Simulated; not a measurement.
Lattice vibrations of CdPd at Γ at 25 GPa

The calculation used an electronic-structure code, DFT PBEsol, scalar-relativistic, plane waves, PAW. Plane waves to 420 eV; Γ-centred k mesh 14×14×12; Fermi-Dirac smearing of 0.15 eV. No spin polarisation. Phonons by linear response, acoustic sum rule imposed.

The cell, relaxed at 25 GPa:
```
Cd Pd
1.0
     2.86932    0.00000    0.00000
     0.00000    2.86932    0.00000
     0.00000    0.00000    3.52073
Cd Pd
1 1
Cartesian
  0.0000 0.0000 0.0000
  1.4347 1.4347 1.7604
```

In a metal, frequencies and elastic constants depend on the k mesh and the smearing, soft modes and shear constants most. Other phases may be more stable at this pressure.

Optical modes at Γ; i marks an imaginary frequency:
| frequency (THz) | degeneracy |
| --- | --- |
| 5.90 | 2 |
| 7.50 | 1 |

All 3 optical modes at Γ are real: no displacement of atoms at fixed cell lowers the energy to second order. Strains and modes at other wave vectors aren't tested by this run.

Cost: 1 run of about 3.3 core-minutes, on Arm Neoverse N1 (shared hosts).